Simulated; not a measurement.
Computed with DFT PBE, scalar-relativistic, plane waves, PAW. Settings: cutoff 420 eV, Γ-centred meshes spaced at most about 0.3 Å⁻¹, and about 0.25 Å⁻¹ or finer for metals (2π included), Gaussian smearing. No spin polarisation.

All energies are static (0 K, no zero-point motion).

Two forms of YPdF were relaxed alike.

1.

```
CELL_PARAMETERS angstrom
4.04094 0.00000 0.00000
0.00000 4.04094 0.00000
0.00000 0.00000 4.33094
ATOMIC_POSITIONS crystal
Y 0.50000 0.50000 0.00000
Pd 0.00000 0.00000 0.00000
F 0.50000 0.50000 0.50000
```

2.

```
CELL_PARAMETERS angstrom
4.34781 0.00000 0.00000
-2.17391 3.76531 0.00000
0.00000 0.00000 3.23630
ATOMIC_POSITIONS crystal
Y 0.00000 0.00000 0.00000
Pd 0.66667 0.33333 0.50000
F 0.33333 0.66667 0.50000
```

Task: Which form is favoured at zero pressure, and by what margin per atom?

Result: Cell 1 is lower, by 0.39 eV/atom. Cell 1 has space group P4/mmm (No. 123), 23.6 Å³/atom and no gap on its mesh; cell 2 has space group P-6m2 (No. 187), 17.7 Å³/atom and no gap. Counting F atoms around Pd and Y (those within 1.25 times the shortest such distance or 1.15 times the sum of covalent radii, 1.27 where that leaves under three; the shortest distance is added where it exceeds 1.18 times the sum of covalent radii), cell 1 has Y 2, Pd 8 from 3.6 Å and cell 2 has Y 6 from 3.0 Å, Pd 3 from 2.5 Å. The lower one is the more open, so pressure narrows the difference. In cell 1, Y has 2 F at 2.17 Å, 4 Pd at 2.86 Å and 4 Y at 4.04 Å; Pd is surrounded by 4 Y at 2.86 Å; around F lie 2 Y at 2.17 Å. In cell 2, around Y lie 6 F at 2.99 Å, 6 Pd at 2.99 Å and 2 Y at 3.24 Å; Pd has 3 F at 2.51 Å, 6 Y at 2.99 Å and 2 Pd at 3.24 Å; around F lie 3 Pd at 2.51 Å, 6 Y at 2.99 Å and 2 F at 3.24 Å. Both come from invented guesses.

Cells relaxed within their symmetry can be saddle points.
